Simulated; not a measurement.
Computed with an electronic-structure code (plane waves, PAW, 420 eV cutoff): PBEsol, scalar-relativistic, collinear spin, 6×6×6 k-mesh, Gaussian smearing of 0.05 eV. The datasets are the program's generated set soft_2.

A crystal of composition CsXSe2, relaxed at this level of theory, gives this pattern between 10° and 80°.

Cu Kα1 powder pattern (kinematic, no thermal factors).
2θ (°) (relative intensity): 10.74 (31), 21.58 (15), 24.35 (4), 25.15 (23), 28.13 (100), 35.15 (12), 37.96 (36), 42.35 (36), 43.82 (7), 43.97 (5), 44.08 (12), 47.36 (7), 48.02 (12), 49.89 (4), 51.62 (19), 55.81 (1), 56.18 (3), 57.90 (8), 58.17 (10), 62.70 (12), 62.78 (4), 65.39 (3), 65.50 (3), 67.47 (3), 68.33 (2), 68.91 (16), 72.48 (4), 72.80 (3), 74.31 (4), 74.55 (10), 77.47 (6), 77.87 (1), 78.49 (1), 78.68 (5)

Which lattice and cell does the pattern come from?

Trigonal, space group R-3m (No. 166), a = 4.265 Å, b = 4.265 Å, c = 24.689 Å, α = 90.00°, β = 90.00°, γ = 120.00°. The line positions fix the lattice at most, not the space group, and lines under 1 % of the strongest aren't listed; this is the group of the computed cell.

A compound CsXSe2 has these computed properties.

```json
{
 "Band gap": "1.06 eV",
 "Smallest direct gap": "1.31 eV (over both spins)",
 "Magnetic state": "ferromagnetic (the only order tried)",
 "Site spin moments": "X 6.66 μB",
 "Spin moment of the cell": "7.00 μB",
 "f electrons (orthogonalised atomic orbitals)": "X 7.20"
}
```

Sites: Cs on 3b, X on 3a, Se on 6c.

Which element is X?
A. Cm
B. Th
C. Ac
D. Pa

A. X is Cm, so the compound is CsCmSe2.

This is a trial structure made by placing the elements on a prototype's sites, so it needn't be the stable form.

Semilocal functionals without a U place occupied f levels too high and empty ones too low, so gaps that touch them come out too small. Scalar-relativistic only: spin–orbit splittings of the heavy atoms' levels are missing. The run wasn't fully tested for a lower electronic state. Site moments are of spin, integrated over atomic spheres. Only parallel moments were tried, so the real magnetic order may be another.

Cost: the run behind this (4 atoms in its input, 3 SCF iterations) took 27 s of wall time on 4 threads (processor not recorded). Command: `dft run input.yaml --threads 4 --pin off --max-ram 4096MiB --backend cpu --events-out ev --progress --plain --runs-dir out`. The program was a development build.
